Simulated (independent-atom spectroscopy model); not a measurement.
## NaLa₂TaTi₂O₁₀: ion backscattering

Material: NaLa₂TaTi₂O₁₀, density 5.426 g/cm³ (from a DFT-relaxed cell). Simulated ion backscattering from a thin film (Rutherford cross sections with L'Ecuyer screening, mean atomic weights, no energy loss or resonances); ideal resolution, and atoms about as light as the ion give no peak.

Conditions: 2.3 MeV ⁴He ions, scattering angle 170°.

```tsv
energy (keV)	assignment	relative intensity	kinematic factor	cross section (b/sr)
834	O	8.8	0.3625	0.0560
1144	Na	1.8	0.4974	0.113
1649	Ti	14.8	0.7170	0.474
2051	La	100.0	0.8919	3.20
2107	Ta	81.8	0.9159	5.23
```
